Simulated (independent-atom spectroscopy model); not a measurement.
Simulated: angle-resolved photoelectron peak ratio of a uniform film on a substrate, with effective attenuation lengths from TPP-2M inelastic mean free paths (nominal band gaps) corrected for elastic scattering by the single-scattering albedo, Dirac-Hartree-Slater cross sections, magic-angle geometry in the dipole approximation. Angles are from the surface normal. Film ZrO₂ (5.35 g/cm³) on InP (4.81 g/cm³), photon energy 1486.7 eV, peaks O 1s (film) and In 3d5/2 (substrate).

Attenuation lengths: 1.60 nm for the film peak in the film, 1.73 nm for the substrate peak in the film and 1.98 nm in the substrate.

Problem. The model is R = R∞·[1 − exp(−d/(L_f cos θ))]/exp(−d/(L_s cos θ)), with L_f and L_s the lengths of the film and substrate peaks in the film, and R∞ = 0.4750 the ratio of the two bulk signals. How thick is the film?

```
emission angle (°)  film/substrate ratio
                 0                 0.907
                10                 0.930
                20                  1.00
                30                  1.15
                40                  1.42
                45                  1.65
                50                  1.98
                55                  2.51
```

Solution. d = 1.8 nm. At normal emission 1 − exp(−d/L_f) = 0.674 and exp(−d/L_s) = 0.353, which gives R ≈ 0.907.
